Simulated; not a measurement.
### Question
AlCr2C in space group P6_3/mmc (No. 194; Al on 2d, Cr on 4f, C on 2a) is relaxed with plane-wave PAW PBEsol. What lattice parameters of the conventional cell result?

### Answer
a = 2.812 Å, c = 12.595 Å.

### Question
Give the free coordinates with the occupied sites.

### Answer
In one choice of origin and axes:

```json
[
 {"atom": "Al", "site": "2d", "symmetry": "-6m2", "x": "0.6667", "y": "0.3333", "z": "0.2500"},
 {"atom": "Cr", "site": "4f", "symmetry": "3m.", "x": "0.3333", "y": "0.6667", "z": "0.0843"},
 {"atom": "C", "site": "2a", "symmetry": "-3m.", "x": "0.0000", "y": "0.0000", "z": "0.0000"}
]
```

### Question
Is it a metal or does it have a gap at this level?

### Answer
No gap at this level.

Symmetry was held in the PBEsol relaxation; of distortions, only those at the zone centre were tested. The run is not spin-polarised.

Potentials: the later of the program's two PAW sets.
